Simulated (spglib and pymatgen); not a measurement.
## ScPd in Pm-3m

Space group Pm-3m (No. 221); a = 3.2995 Å, b = 3.2995 Å, c = 3.2995 Å, α = 90.00°, β = 90.00°, γ = 90.00°

```csv
atom,site,symmetry,x,y,z
Sc,1b,m-3m,0.5000,0.5000,0.5000
Pd,1a,m-3m,0.0000,0.0000,0.0000
```

In a 2×2×2 supercell of the conventional cell, repeated periodically, the Sc atom at (0.5000, 0.5000, 0.5000) of the first cell is removed; no atom relaxes.

Problem. What space group results, and how do the sites split?

Solution. Cubic, point group m-3m (order 48, from 48), Pearson symbol cP15. Sites in one of the equivalent settings:

Space group Pm-3m (No. 221); a = 6.599 Å, b = 6.599 Å, c = 6.599 Å, α = 90.00°, β = 90.00°, γ = 90.00°

```tsv
atom	site	symmetry	x	y	z
Sc	3d	4/mm.m	0.0000	0.0000	0.5000
Sc	3c	4/mm.m	0.0000	0.5000	0.5000
Sc	1b	m-3m	0.5000	0.5000	0.5000
Pd	8g	.3m	0.2500	0.2500	0.2500
```

Coordinates from mp-2781 of the Materials Project (computed, not measured). Analysis: spglib and pymatgen, 0.01 Å.
